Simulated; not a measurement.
With HSE06 (plane waves, PAW), HfO$_{2}$ in the tetragonal phase (P4_2/nmc; Hf on 2a, O on 4d) relaxes to a = 3.577 Å, c = 5.185 Å.

It is gapped at this level: 6.33 eV (indirect). The valence maximum lies at Z and the conduction minimum at Γ. Gap from HSE06 with spin–orbit coupling: 6.34 eV (at the special points and the edges found without it; run with another k-mesh and a higher cutoff, so the 0.01 eV difference can't be put down to the coupling).

The bulk modulus is 189 GPa. Bader charges are Hf +2.79, O -1.40 e.

This is a known high-temperature phase of the composition, computed here at zero pressure and temperature. Symmetry was held in the HSE06 relaxation; whether a distortion lowers the energy is not shown. No spin polarisation was allowed. The hybrid was solved on a coarse mesh, the path and, where they were found, the r²SCAN edge points; its band edges are the extreme levels among these. Spin–orbit coupling is left out wherever it is not named.

Potentials: the earlier of the program's two PAW sets. The files were generated under PBE; for other functionals the program regenerates the frozen cores, and for LDA and PBEsol the local potential too.
